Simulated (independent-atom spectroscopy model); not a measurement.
**X-ray reflectivity of HfN / BaTiO₃ / AlAs / InP**

Simulated: specular X-ray reflectivity by Parratt recursion with Névot-Croce roughness and Henke factors; no beam divergence or background; θ is the grazing angle of incidence, not 2θ. Photon energy 17479.3 eV; layers from the top.

```csv
layer,density (g/cm³),thickness (nm),roughness of its top (nm)
HfN,13.51,9.38,0.98
BaTiO₃,5.26,6.52,0.6
AlAs,3.61,3.11,0.21
InP,4.81,substrate,0.2
```

(θ (°), log₁₀ R): (0.070, -0.03), (0.090, -0.04), (0.110, -0.05), (0.130, -0.06), (0.150, -0.08), (0.170, -0.11), (0.190, -0.17), (0.210, -0.27), (0.230, -0.44), (0.250, -0.70), (0.270, -1.05), (0.290, -1.61), (0.310, -2.87), (0.330, -2.30), (0.350, -1.88), (0.370, -1.83), (0.390, -1.99), (0.410, -2.28), (0.430, -2.68), (0.450, -3.09), (0.470, -3.54), (0.490, -4.46), (0.510, -4.27), (0.530, -3.51), (0.550, -3.24), (0.570, -3.19), (0.590, -3.27), (0.610, -3.47), (0.630, -3.76), (0.650, -4.13), (0.670, -4.55), (0.690, -4.69), (0.710, -4.50), (0.730, -4.36), (0.750, -4.36), (0.770, -4.51), (0.790, -4.81), (0.810, -5.21), (0.830, -5.31), (0.850, -5.13), (0.870, -5.01), (0.890, -4.94), (0.910, -4.87), (0.930, -4.81), (0.950, -4.80), (0.970, -4.86), (0.990, -5.01), (1.010, -5.26), (1.030, -5.61), (1.050, -6.06)

The reflectivity stays below one half from 0.23° on. Away from its ends the grid shows 4 minima deeper than 0.02 in log₁₀ R, and log₁₀ R is -6.1 at 1.05°.
